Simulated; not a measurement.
# How far is this AlO6 from the hull?

Computed with DFT PBE, scalar-relativistic, plane waves, PAW. All cells share a 420 eV cutoff and Γ-centred k meshes spaced about 0.3 Å⁻¹ or finer (0.25 for metals, 2π included). Spin is collinear in cells that carry moments; the others ran without spin or lost their moments.

Formation energies are uncorrected and refer to the elements' standard structures at the same level (O₂ as a molecule).

All energies are static (0 K, no zero-point motion). Weakly bound directions are ill-defined at this level, which has no dispersion term (AlO6 P-3m1). Another magnetic order may lie lower.

The competitors are the elements and 4 reference phases of this chemical system (from databases or known types: Al11O18, Al2O, Al2O3, AlO2), relaxed at the same level; some compounds that the part of the Crystallography Open Database at hand lists (AlO) aren't among them, so the margin is a lower bound.

The candidate was reached from: a cell proposed by chemical analogy.

```cif
data_structure
_symmetry_space_group_name_H-M 'P-3m1'
_symmetry_Int_Tables_number 164
_cell_length_a 2.9787
_cell_length_b 2.9787
_cell_length_c 13.6676
_cell_angle_alpha 90.000
_cell_angle_beta 90.000
_cell_angle_gamma 120.000
_cell_volume 105.02
loop_
_atom_site_label
_atom_site_type_symbol
_atom_site_symmetry_multiplicity
_atom_site_Wyckoff_symbol
_atom_site_fract_x
_atom_site_fract_y
_atom_site_fract_z
_atom_site_occupancy
Al1 Al 1 a 0.00000 0.00000 0.00000 1
O1 O 2 d 0.33333 0.66667 0.61707 1
O2 O 2 d 0.33333 0.66667 0.70597 1
O3 O 2 d 0.66667 0.33333 0.93510 1
```

Question: Where does it stand against these competitors?

Answer: Not stable. Its formation energy is -0.821 eV/atom. The lowest competing mixture at this composition is this:

```
 phase     space group             source  share of atoms  ΔE_f (eV/atom)
O₂ gas               -            element          0.6429           0.000
 Al2O3  R-3c (No. 167)  Materials Project          0.3571          -2.978
```

The mixture lies at -1.063 eV/atom, and the candidate lies at least 0.24 eV/atom above it. The candidate matches no cell in the subsets of the Crystallography Open Database and the Materials Project at hand. Such a cell could exist only far from equilibrium. It holds O–O pairs (shortest 1.21 Å, as in O₂). It carries parallel moments up to 0.5 μB.
